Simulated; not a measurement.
## HfPt as a host for H

All numbers below come from an electronic-structure code, DFT PBE, scalar-relativistic, plane waves, PAW.

Cutoff 420 eV; k points 10×10×10 on the computed 2-atom cell (Γ-centred); Gaussian smearing, width 0.10 eV; no spin polarisation for the host; each changed cell takes a mesh and smearing chosen by its own gap and starts from the host's moments or customary ones, or runs without spin. Cells and atoms are relaxed to the nearest stationary point that keeps the symmetry of their start (forces under 0.02 to 0.04 eV/Å, stress under 0.1 to 0.2 GPa); energies are at zero smearing, without zero-point or thermal terms.

Relaxed host (gap on the mesh 0 eV):

```yaml
crystal:
  lattice:
    - [3.33352, 0.00000, 0.00000]
    - [0.00000, 3.33352, 0.00000]
    - [0.00000, 0.00000, 3.33352]
  atoms:
    - { symbol: Hf, position: [0.00000, 0.00000, 0.00000] }
    - { symbol: Pt, position: [0.50000, 0.50000, 0.50000] }
```

Cases: (1) 3 H in a 1×1×1 repeat of the cell, at (0.000 0.500 0.500), (0.500 0.000 0.500), (0.500 0.500 0.000) in fractions of that repeat, 1.67 Å from the nearest atom of the relaxed host; (2) 1 H in a 2×2×1 repeat of the cell, at (0.000 0.250 0.500) in fractions of that repeat, 1.67 Å from the nearest atom of the relaxed host.

Q: Give the energy per H taken from half an H2 molecule (negative: uptake is favourable), the swelling and the final surroundings.

A:
| case | formula | energy per H (eV) | ΔV (%) | principal strains (%) | nearest host atoms of the first H | gap (eV) |
| --- | --- | --- | --- | --- | --- | --- |
| 1 | HfH3Pt | 0.54 | +25.5 | +7.9 +7.9 +7.9 | 2 (Pt) from 1.80 Å | 0 |
| 2 | Hf4HPt4 | 0.02 | +1.4 | +2.5 +0.2 -1.3 | 2 (Pt) from 1.96 Å | 0 |

Each ion keeps what symmetry its start has, so a lower place off a symmetric site can be missed, above all for H.

Relaxed structure of case 2, the lowest per ion:

```
Hf Pt H
1.0
     6.83204    0.00000    0.00000
     0.00000    6.68219    0.00000
     0.00000    0.00000    3.28998
Hf Pt H
4 4 1
Direct
  0.00000 0.00703 0.00000
  0.00000 0.49297 0.00000
  0.50000 0.98330 0.00000
  0.50000 0.51670 0.00000
  0.28664 0.25000 0.50000
  0.22032 0.75000 0.50000
  0.71336 0.25000 0.50000
  0.77968 0.75000 0.50000
  0.00000 0.25000 0.50000
```

Spin-orbit coupling is left out.

Cost: 3 runs of about 12 core-minutes in all, on Arm Neoverse V2 (shared hosts).